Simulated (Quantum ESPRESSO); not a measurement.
Field gradients of NaBH4 from PBE PAW (JTH datasets; density from pw.x of a modified build of Quantum ESPRESSO, gradients reconstructed from it by a script), 30 Ha, k-mesh 5×5×4 through Γ:

```
CELL_PARAMETERS angstrom
      4.23356     0.00000     0.00000
      0.00000     4.23356     0.00000
      0.00000     0.00000     5.91481
ATOMIC_POSITIONS crystal
  Na 0.50000 0.50000 0.50000
  Na 0.00000 0.00000 0.00000
  B  0.50000 0.50000 0.00000
  B  0.00000 0.00000 0.50000
  H  0.99182 0.23592 0.38092
  H  0.23592 0.00818 0.61908
  H  0.00818 0.76408 0.38092
  H  0.76408 0.99182 0.61908
  H  0.49182 0.26408 0.11908
  H  0.73592 0.49182 0.88092
  H  0.50818 0.73592 0.11908
  H  0.26408 0.50818 0.88092
```
The cell was made here from a computed Materials Project entry: strained by +2 % along the unique axis and by -1 % across it, atoms relaxed (PBE without dispersion, pw.x of Quantum ESPRESSO, symmetry kept). The parent is NaBH4 in P-42₁c; whether this form has been observed was not checked. Stability against distortions was not tested.

Vzz is the sum of three terms, each taken along its main axis: the smooth valence density, the ions (nucleus and frozen core) with the augmentation charges of all other spheres, and the all-electron minus smooth density in the atom's own sphere. The split hangs on the datasets.  Cores are frozen. Against all-electron runs on small test molecules, this scheme's |Vzz| missed by −3 to +1 % on H.

```tsv
site	smooth valence density	ions and other spheres	own sphere	Vzz (a.u.)
H (atoms 5, 6, 7, 8, 9, 10, …)	-0.261	0.441	___	___
```

### Question
What belongs in the gaps?

### Answer

- H (atoms 5, 6, 7, 8, 9, 10, …), own sphere: -0.001
- H (atoms 5, 6, 7, 8, 9, 10, …), Vzz (a.u.): 0.179
